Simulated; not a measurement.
Input and command of a calculation (plane waves; scalar-relativistic PAW potentials unless the input names others):

```yaml
crystal:
  lattice:
    - [3.595400599, 0.0, 0.0]
    - [0.0, 3.595400599, 0.0]
    - [0.0, 0.0, 3.595400599]
  atoms:
    - { symbol: Hf, position: [0.0, 0.0, 1.0] }
    - { symbol: Pt, position: [0.5, 0.5, 0.5] }
    - { symbol: H, position: [0.0, 0.5, 0.5] }
    - { symbol: H, position: [0.5, 0.0, 0.5] }
    - { symbol: H, position: [0.5, 0.5, 0.0] }
basis:
  ecutwfc: 420
kpoints:
  mp_grid: { grid: [8, 8, 8] }
hamiltonian:
  xc: pbe
scf:
  occupations: { method: gaussian, width: 0.1 }
  max_iter: 2
output:
  forces: true
  eigenvalues: true
  stress: true
```

```bash
dft run input.yaml --threads 2 --pin off --max-ram 5120MiB --backend cpu --events-out ev --progress --plain --runs-dir out
```

Abridged log:
```
Basis set: ecut = 420 eV, 925 PW (Γ), exchange–correlation on 50×50×50 points (8 copies of the dense FFT grid, shifted against one another)
Bands: 29, of which v1, the nominal top of the filled ones, is band 24 counted from 1 (23 counted from 0)
Symmetry: 48 space group operations
k-points: 35 of 512
SCF iter   1: F=—  HF=-28292.317950 eV  |F-HF|=—  |Δ(HF+E_count)|=         —  Δρ=1.46e-2  dr2=1.97e-1  ethr=1.77e-3  ⟨swp⟩=4.8  Hψ=9025  notcnv=0
SCF iter   2: F=—  HF=-28292.284918 eV  |F-HF|=—  |Δ(HF+E_count)|=   3.30e-2  Δρ=6.53e-3  dr2=2.63e-2  ethr=4.19e-4  ⟨swp⟩=4.5  Hψ=6007  notcnv=0
```

Problem. What should be changed?

Solution. The fault is too few SCF iterations (scf.max_iter: not typed → 2, the first being the value of the sound run). Setting it back cures it. The log, from which this was withheld above, says: «Error: did not converge after 2 iterations: dr2 = 2.63e-2 (threshold 1.00e-7), under the density mixer `msr1`, which `scf.mixing.algorithm: auto` chose by the deck's other keys (type `scf.mixing.algorithm: msr1` to keep it); raise `scf.max_iter`, which need not help a stalled SCF, or adjust the mixing (`scf.mixing`) or, under a smearing, its width (`scf.occupations.width` …» The run stopped without converging. A reference run on usual settings, whose relaxation ended at this geometry, converged, and the end of its own relaxation has pressure 0.00 GPa, largest force 0.000 eV/Å, no gap on the mesh.

The run took 1 s on 2 threads of Arm Neoverse V2 (shared host), peak memory 0.32 GiB.